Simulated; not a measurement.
ScAu:
```
ScAu
1.0
    3.35687     0.00000     0.00000
    0.00000     3.35687     0.00000
    0.00000     0.00000     3.35687
Sc Au
1 1
Direct
  0.50000   0.50000   0.50000
  0.00000   0.00000   0.00000
```

Relaxed with PBEsol. Special points in fractions of this cell's reciprocal vectors: Γ (0.000, 0.000, 0.000); X (0.000, 0.500, 0.000); M (0.500, 0.500, 0.000); R (0.500, 0.500, 0.500).

**Question.** List the band energies nearest the Fermi level at these points for DFT-PBEsol with PAW potentials.

**Answer.** In eV from the Fermi level; about four levels below and three above (degenerate sets whole), none deeper than 8.9 eV; points with the same levels are listed once.

| k | below | above |
|---|---|---|
| Γ | -6.00 -6.00 -4.39 -4.39 -4.39 | 0.86 0.86 2.93 2.93 2.93 |
| X | -4.18 -3.56 -2.68 -0.09 | 1.00 1.00 2.47 |
| M | -3.53 -2.23 -0.25 -0.25 | 1.32 2.75 2.75 |
| R | -3.49 -3.49 -1.55 -1.55 -1.55 | 1.42 3.34 3.34 |

Space group Pm-3m (CsCl type). The workflow started from a Materials Project entry (that database holds measured and hypothetical structures alike); the Crystallography Open Database files this formula in space group No. 221, but the cells were not matched. Its standing as an ambient phase is unchecked. Symmetry was held in the PBEsol relaxation; of distortions, only those at the zone centre were tested. No spin polarisation was allowed. Scalar-relativistic: spin–orbit coupling is off unless named, which matters more the heavier the elements.

Potentials: the later of the program's two PAW sets.
